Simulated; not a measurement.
Relaxed-ion elastic tensor of MnF₂ in space group Pbcn (No. 60; Mn on 4c, F on 8d) in GPa (Voigt order), PBEsol in a plane-wave PAW code; density 4.07 g/cm³, 12.64 Å³ per atom.

```
 106  75.9  76.2   0.0   0.0   0.0
75.9   104  58.5   0.0   0.0   0.0
76.2  58.5   116   0.0   0.0   0.0
 0.0   0.0   0.0  20.2   0.0   0.0
 0.0   0.0   0.0   0.0  30.7   0.0
 0.0   0.0   0.0   0.0   0.0  36.5
```

Is the crystal mechanically stable?

Yes: the smallest eigenvalue of C is 20.2 GPa.

Work out the Voigt, Reuss and Hill averages.

K_V = 83.0, K_R = 82.2, K_H = 82.6; G_V = 25.1, G_R = 21.8, G_H = 23.4 GPa.

Give Young's modulus, Poisson's ratio, Pugh's ratio and the universal anisotropy index.

E = 9KG/(3K + G) = 64.2 GPa; ν = 0.37; K/G = 3.52 (ductile by the Pugh limit of 1.75); A_U = 5G_V/G_R + K_V/K_R − 6 = 0.78.

Estimate the sound speeds and the Debye temperature.

v_l = √((K + 4G/3)/ρ) = 5290 m/s, v_t = √(G/ρ) = 2400 m/s, mean 2710 m/s; Θ = (h/k)(3n/4πV)^(1/3) v_m = 346 K.

The workflow started from a Materials Project entry (that database holds measured and hypothetical structures alike); the Crystallography Open Database copy checked does not list it. COD files the formula under space group No. 136. Its standing as an ambient phase is unchecked. The PBEsol relaxation kept the symmetry of its start, as lowered by the spin order; its stability against distortions is not shown here. Magnetic state: antiferromagnetic, chosen from 4 collinear starts compared on coarse meshes (ties went to the first, and starts can fall back to one state), not a proven ground state. No Hubbard U is applied.

Potentials: the earlier of the program's two PAW sets. The files were generated under PBE; for other functionals the program regenerates the frozen cores, and for LDA and PBEsol the local potential too.
